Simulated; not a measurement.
Data:

BaCSNCl:
```yaml
crystal:
  lattice:
    - [5.81132, 0.00000, 0.00000]
    - [0.00000, 4.57441, 0.00000]
    - [-1.34636, 0.00000, 8.47451]
  atoms:
    - { symbol: Ba, position: [0.78914, 0.75000, 0.69868] }
    - { symbol: Ba, position: [0.21086, 0.25000, 0.30132] }
    - { symbol: C, position: [0.39287, 0.25000, 0.84619] }
    - { symbol: C, position: [0.60713, 0.75000, 0.15381] }
    - { symbol: S, position: [0.86605, 0.75000, 0.10282] }
    - { symbol: S, position: [0.13395, 0.25000, 0.89718] }
    - { symbol: N, position: [0.58108, 0.25000, 0.80976] }
    - { symbol: N, position: [0.41892, 0.75000, 0.19024] }
    - { symbol: Cl, position: [0.74794, 0.25000, 0.44856] }
    - { symbol: Cl, position: [0.25206, 0.75000, 0.55144] }
```

This is the PBEsol-relaxed structure. Cartesian axes are those of the cell as given.

Problem. All from plane-wave PAW PBEsol, unless another level is named. Estimate the Born charges (a third of the trace).

Solution. Ba +2.76, C +0.92, S -0.88, N -1.51, Cl -1.30 e.

Problem. Give the electronic dielectric constant ε∞ (DFPT).

Solution. 4.37 (xx), 3.15 (yy), 3.24 (zz).

Space group P2_1/m. The workflow started from a Materials Project entry (that database holds measured and hypothetical structures alike); the Crystallography Open Database files this formula in space group No. 11, but the cells were not matched. Its standing as an ambient phase is unchecked. The cell was relaxed with PBEsol under the symmetry of its start; its stability against distortions is not shown here. Scalar-relativistic: spin–orbit coupling is off unless named, which matters more the heavier the elements.

Potentials: the later of the program's two PAW sets.
